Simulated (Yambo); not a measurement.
Yambo run on a free-standing MoSe₂ bilayer (symmetry P-3m1, slab cell 29.2 Å high). The wavefunctions come from this Quantum ESPRESSO step (PBE, PseudoDojo stringent norm-conserving files, scalar-relativistic):

```
&CONTROL
  calculation = 'nscf'
  pseudo_dir = './pseudo'
  outdir = './out'
/
&SYSTEM
  ibrav = 0
  nat = 6
  ntyp = 2
  ecutwfc = 104.0
  ecutrho = 416.0
  occupations = 'fixed'
  force_symmorphic = .true.
  nbnd = 227
  assume_isolated = '2D'
/
&ELECTRONS
  conv_thr = 6.000000000000001e-09
  diago_full_acc = .true.
  diago_thr_init = 1e-08
/
ATOMIC_SPECIES
Se 78.9710 Se.upf
Mo 95.9500 Mo.upf
CELL_PARAMETERS angstrom
  3.281554697337   0.000000000000   0.000000000000
 -1.640777348669   2.841909731802   0.000000000000
  0.000000000000   0.000000000000  29.200000000000
ATOMIC_POSITIONS crystal
Se   0.333333333000   0.666666667000  -0.166396522600
Se   0.333333333000   0.666666667000  -0.051663996200
Se   0.666666666333   0.333333333667   0.051663996200
Se   0.666666666333   0.333333333667   0.166396522600
Mo   0.666666666333   0.333333333667  -0.109024689500
Mo   0.333333333000   0.666666667000   0.109024689500
K_POINTS automatic
6 6 1 0 0 0
```

Yambo input:

```
rim_cut
gw0
dyson
el_el_corr
HF_and_locXC
ppa
em1d
rim_w
RandQpts= 1000000
RandGvec= 2 Ry
CUTGeo= "slab z"
EXXRLvcs= 104 Ry
VXCRLvcs= 416 Ry
Chimod= "HARTREE"
% BndsRnXp
 39 | 225 |
%
NGsBlkXp= 6 Ry
% LongDrXp
 1.0 | 1.0 | 0.0 |
%
RandGvecW= 1000 mRy
PPAPntXp= 27.2114 eV
% GbndRnge
 1 | 225 |
%
GTermKind= "BG"
DysSolver= "n"
ExtendOut
% QPkrange
 1 | 1 | 62 | 63 |
 4 | 4 | 62 | 63 |
 5 | 5 | 62 | 63 |
 7 | 7 | 62 | 63 |
%
```

k points by index: 1 = Γ, 4 = M, 5 = (0.167, 0.167), 7 = K.

Resulting energies as the program prints them:

```
#    K-point    Band    Eo [eV]    E [eV]    E-Eo [eV]    Vxc [eV]    Vnlxc [eV]    Sc|Eo [eV]    Sc|E [eV]    dSc/dw|Eo [eV]    Re(Z)    Im(Z)
#
    1    62    0.000000    0.164322    0.164322    -16.55009    -17.20002    0.872482    0.814253    -9.653453    0.738125    -0.003296
    1    63    2.621125    3.231791    0.610666    -16.45243    -12.17979    -3.447304    -3.661966    -9.548727    0.740130    -0.009101
    4    62    -0.790007    -0.801052    -0.011045    -15.25314    -16.98850    1.720526    1.724311    -9.250331    0.746298    -0.001202
    4    63    1.704959    2.420348    0.715389    -18.46582    -13.69972    -3.781313    -4.050714    -10.23073    0.726637    -0.009392
    5    62    -0.971820    -0.811120    0.160700    -16.48149    -17.62634    1.364637    1.305549    -10.04057    0.730303    -0.010990
    5    63    1.111831    1.618188    0.506357    -15.59668    -11.72300    -3.190220    -3.367321    -9.511551    0.740976    -0.003374
    7    62    -0.199747    0.002809    0.202556    -16.51177    -16.81654    0.580492    0.507325    -9.837226    0.734464    -0.003245
    7    63    1.309548    1.947205    0.637657    -17.62215    -13.43023    -3.318639    -3.554261    -10.05078    0.730257    -0.002936
```
(The two width columns are left out.) Convergence of these settings isn't established.

Spin-orbit coupling is not included.

Geometry relaxed with PBE+D3(BJ).
